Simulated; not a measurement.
A starting guess for GdN:

```xyz
2
Lattice="0.0000 2.4137 2.4137 2.4137 0.0000 2.4137 2.4137 2.4137 0.0000" Properties=species:S:1:pos:R:3 pbc="T T T"
N      0.0000     0.0000     0.0000
Gd     2.4137     2.4137     2.4137
```
Starting moments (μB, in the order of the atoms N Gd): 0.0 7.0.

What pressure does PBEsol in a plane-wave PAW code find here?

10.4 GPa.

Cell and atoms are relaxed under the start's symmetry. What changes?

The volume grows by 6.0 % and the energy changes by -26 meV/atom; space group Fm-3m. Structure at the end of this first relaxation, on a coarse k-mesh:
```xyz
2
Lattice="0.0000 2.4612 2.4612 2.4612 0.0000 2.4612 2.4612 2.4612 0.0000" Properties=species:S:1:pos:R:3 pbc="T T T"
N      0.0000     0.0000     0.0000
Gd     2.4612     2.4612     2.4612
```

The PBEsol relaxation kept the symmetry of its start. The runs shown start from the moments given; the last run of the workflow is ferromagnetic, chosen from 3 collinear starts compared on coarse meshes (ties went to the first, and starts can fall back to one state), not a proven ground state. The 4f shell is in the valence, and the state reached may lie above the lowest one. No Hubbard U is applied. Spin–orbit coupling is left out wherever it is not named.

Potentials: the later of the program's two PAW sets.
